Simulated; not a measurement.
Input:

Input:
```yaml
crystal:
  lattice:
    - [3.146932266, 0.0, 0.0]
    - [-1.573466133, 2.7253232864, 0.0]
    - [0.0, 0.0, 42.0]
  periodic: [true, true, false]
  atoms:
    - { symbol: S, position: [0.0, 0.0, 0.4048950179] }
    - { symbol: Ti, position: [0.3333333333, 0.6666666667, 0.4417722663] }
    - { symbol: C, position: [0.6666666667, 0.3333333333, 0.4703098163] }
    - { symbol: Ti, position: [0.0, 0.0, 0.5] }
    - { symbol: C, position: [0.3333333333, 0.6666666667, 0.5296901837] }
    - { symbol: Ti, position: [0.6666666667, 0.3333333333, 0.5582277337] }
    - { symbol: S, position: [0.0, 0.0, 0.5951049821] }
kpoints:
  mp_grid: { grid: [24, 24, 1] }
hamiltonian:
  xc: r2scan
  dispersion: d4
  pseudopotentials: { kind: paw }
scf:
  occupations: { method: gaussian, width: 0.05 }
checkpoint: { read: metal.run }
output: { write_density: true, elf: true, volumetric_format: npy }
```

Output (shortened):

```
Pseudopotentials: kind: paw
Pseudopotential: S, paw, valence charge 6
Pseudopotential: Ti, paw, valence charge 12
Pseudopotential: C, paw, valence charge 4
Functional definition: r2SCAN
Crystal: 7 atoms, lattice volume = 360.209 Å³
Basis set: ecut = 500 eV, 9093 PW (Γ), exchange–correlation on 96×96×1280 points (64 copies of the dense FFT grid, shifted against one another)
Bands: 42, of which v1, the nominal top of the filled ones, is band 28 counted from 1 (27 counted from 0)
Symmetry: 12 space group operations
Space group: P-3m1 (ITA 164), of the structure as read, at distance tolerance 7.1e-5 Å
k-points: 61 of 576
PAW frozen core: S, regenerated for the run's functional
PAW frozen core: Ti, regenerated for the run's functional
PAW frozen core: C, regenerated for the run's functional
Initial density: read from a saved state, or passed on in memory by an earlier SCF of this step, an earlier step, the calling program or the single point that …
Stability of the state it starts from, as read at its close in the unpolarized treatment …
Initial wavefunctions: pseudopotential atomic-orbital guess
Eigensolver: davidson
Functional: x = r2scan, c = r2scan; τ floored in thin density (d = 2e-4 eV/Å³)
iter 1 solved again at ethr=4.22e-7 eV; its pass at ethr=3.10e-3 eV (dr2=2.36e-4 eV) is discarded
SCF iter   1: F=—  HF=-9836.621400 eV  |F-HF|=—  |Δ(HF+E_count)|=         —  Δρ=1.29e-6  dr2=7.90e-9  dr2_τ=5.56e-10  ethr=4.22e-7  ⟨swp⟩=5.8  Hψ=27618  notcnv=0
all-band conjugate gradients solve this SCF's bands
preconditioner: auto → LDOS
SCF iter   2: F=—  HF=-9836.621332 eV  |F-HF|=—  |Δ(HF+E_count)|=   6.75e-5  Δρ=2.00e-6  dr2=2.98e-8  dr2_τ=1.29e-9  ethr=1.41e-11  ⟨swp⟩=14.4  Hψ=16248  notcnv=0
SCF iter   3: F=-9836.621332 eV  HF=-9836.621332 eV  |F-HF|=8.17e-10  |Δ(HF+E_count)|=   4.14e-9  Δρ=8.05e-7  dr2=2.82e-9  dr2_τ=2.25e-10  ethr=1.41e-11  ⟨swp⟩=1.7  Hψ=7184  notcnv=0
SCF 1 converged in 3 iterations: F = -9836.621332 eV  dr2 = 2.82e-9
SCF converged after 3 iterations
Free energy (F): -9836.621332 eV
Harris-Foulkes:  -9836.621332 eV  (|F-HF|=8.17e-10)
Internal energy: -9836.618018 eV  (E = F + TS)
E sigma→0 (E₀):  -9836.619675 eV
Entropy (-TS):   -0.003314 eV (-0.473 meV/atom)
Fermi energy:    -6.434491 eV
--- Per-component energies (eV) ---
  E_band       = -1486.680747
  E_kinetic    = 1211.687870
  E_local      = -253521.632498  (includes V_loc(G=0)·N_el)
  E_nonlocal   = 123.747857
  E_hartree    = 125969.245446
  E_xc         = -562.188926
  E_vxc        = -724.992329  (∫ρ·V_xc dr)
  E_paw        = -4586.566414  (= ΣΔE_a)
  E_vpaw       = -557.126550  (= ΣTr[D̂ρ^β])
  E_aug_tail   = 0.000302  (compensation charges beyond the density's cutoff)
  E_vtau       = 43.152383  (kinetic-family band-sum trace: ∫τ·v_τ [+ j·A + Jᵃ·Aᵃ] dr)
  E_ewald      = 121530.739896
  E_disp       = -0.622099  (pairwise vdW)
  E_core_change = -1.029452  (= ΣΔE_core)
  E_smearing   = -0.003314  (= −TS)
  E_closure    =  0.000000  (closes the sum)
  Σ components = -9836.621332   (vs F -9836.621332, Δ=0.00e0)
  [band-id]    e_kinetic+e_local+e_nonlocal+2·e_hartree+e_vxc+e_vpaw+e_augmentation_tail+e_vtau = -1486.672074   (vs E_band -1486.680747, Δ=8.67e-3)
--- Band table (eV; the first three rows and the last of 61) ---
  k-point 0: bands = ["-65.4852", "-65.4319", "-65.4177", "-40.8611", "-40.6660", "-40.5402", "-40.5402", "-40.5073", "-40.5064", "-40.5064", "-40.4946", "-40.4946", "-20.3461", "-20.2586", "-18.5082", "-16.9296", "-11.8695", "-10.2914", "-9.2775", "-9.2775", "-8.4340", "-8.2507", "-8.2507", "-6.6909", "-6.5984", "-6.5984", "-5.4342", "-5.4342", "-5.2017", "-5.0531", "-5.0531", "-4.6304", "-4.6304", "-3.7641", "-3.7641", "-3.5527", "-3.1242", "-3.1242", "-2.7475", "-0.9860", "-0.9860", "-0.0521"]
  k-point 1: bands = ["-65.4844", "-65.4313", "-65.4173", "-40.8590", "-40.6663", "-40.5444", "-40.5420", "-40.5186", "-40.5075", "-40.5009", "-40.4984", "-40.4950", "-20.3194", "-20.2342", "-18.4862", "-16.9258", "-11.8342", "-10.3133", "-9.2650", "-9.2510", "-8.6483", "-8.2476", "-8.0799", "-6.9558", "-6.6163", "-6.4769", "-5.6967", "-5.6293", "-5.2924", "-4.9641", "-4.8882", "-4.5666", "-4.5208", "-3.7901", "-3.7587", "-3.4874", "-3.1094", "-3.1040", "-2.7174", "-1.0508", "-0.9954", "-0.0147"]
  k-point 2: bands = ["-65.4822", "-65.4295", "-65.4161", "-40.8531", "-40.6681", "-40.5569", "-40.5473", "-40.5356", "-40.5136", "-40.5108", "-40.4966", "-40.4964", "-20.2404", "-20.1616", "-18.4208", "-16.9149", "-11.7296", "-10.3675", "-9.2292", "-9.1937", "-8.9447", "-8.2410", "-7.9058", "-7.3665", "-6.6739", "-6.4695", "-6.2071", "-5.9330", "-5.4132", "-4.9230", "-4.8024", "-4.3818", "-4.2268", "-3.8176", "-3.7562", "-3.4426", "-3.0445", "-2.9492", "-2.6399", "-1.2151", "-1.0227", "0.0963"]
  k-point 60: bands = ["-65.4316", "-65.3921", "-65.3921", "-40.7891", "-40.7891", "-40.7837", "-40.7089", "-40.6890", "-40.6890", "-40.5648", "-40.5605", "-40.5605", "-18.2266", "-18.2265", "-16.5495", "-16.5495", "-10.7172", "-10.6162", "-10.6162", "-10.5591", "-10.5591", "-9.5897", "-9.3725", "-9.3725", "-8.6965", "-8.6965", "-8.6602", "-8.6213", "-4.1214", "-4.1214", "-4.0495", "-3.5719", "-3.5719", "-3.3932", "-3.2040", "-2.7008", "-2.7008", "-1.6347", "-1.6347", "-1.0982", "-0.6015", "-0.6015"]
  the weakly bound empty levels are not read free of the cell's end (no_gap_told)
  band table: 42 of 42 bands, residual norms ≤ 1.0e-3 eV
```

Cost: around 90 core-seconds (rough) on shared cores.

The layer was typed in or built on a layer type; whether it exists free-standing was not checked. The cell was relaxed with r²SCAN+D4 under the symmetry of its start; whether a distortion lowers the energy is not shown. The run is not spin-polarised.

Potentials: the later of the program's two PAW sets.

The program is a plane-wave DFT code.
